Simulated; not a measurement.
Starting cell, MoSe2 (2H-MoS2 type, space group P6_3/mmc):

```xyz
6
Lattice="3.2278 0.0000 0.0000 -1.6139 2.7954 0.0000 0.0000 0.0000 12.3469" Properties=species:S:1:pos:R:3 pbc="T T T"
Mo     0.0000     1.8636     3.0867
Mo     1.6139     0.9318     9.2602
Se     0.0000     1.8636     7.5897
Se     1.6139     0.9318     1.4163
Se     1.6139     0.9318     4.7572
Se     0.0000     1.8636    10.9307
```

In this cell atom 6 (Se, nearest neighbour Mo at 2.503 Å; its periodic images, 3.2 Å or more away, move with it) is moved by s along Cartesian z, unit vector (0.000, 0.000, 1.000); all other atoms and the cell stay fixed.

Computed with PBEsol-D3(BJ) (plane waves to 420 eV, PAW, scalar-relativistic). k mesh 9×9×3 (Γ-centred), Fermi-Dirac smearing 0.05 eV. E stands for the smeared free energy. As the smearing reaches across the gap at some points, energies and forces of such displacements shift with the k mesh and the smearing. MoSe2 is run without spin polarisation. MoSe2 was relaxed with its symmetry unable to fall. ΔE is measured from the undisplaced structure.

Problem. Give the computed ΔE (meV/cell) at s (Å) = -0.450, 0.150, 0.300, 0.600, 0.750.

Solution. 
```json
[
 {"s (Å)": "-0.450", "ΔE (meV/cell)": "2156"},
 {"s (Å)": "0.150", "ΔE (meV/cell)": "161"},
 {"s (Å)": "0.300", "ΔE (meV/cell)": "569"},
 {"s (Å)": "0.600", "ΔE (meV/cell)": "1772"},
 {"s (Å)": "0.750", "ΔE (meV/cell)": "2454"}
]
```

(A displaced cell: forces are minus the slopes of the energy, force constants its curvatures, and phonons follow from these.)
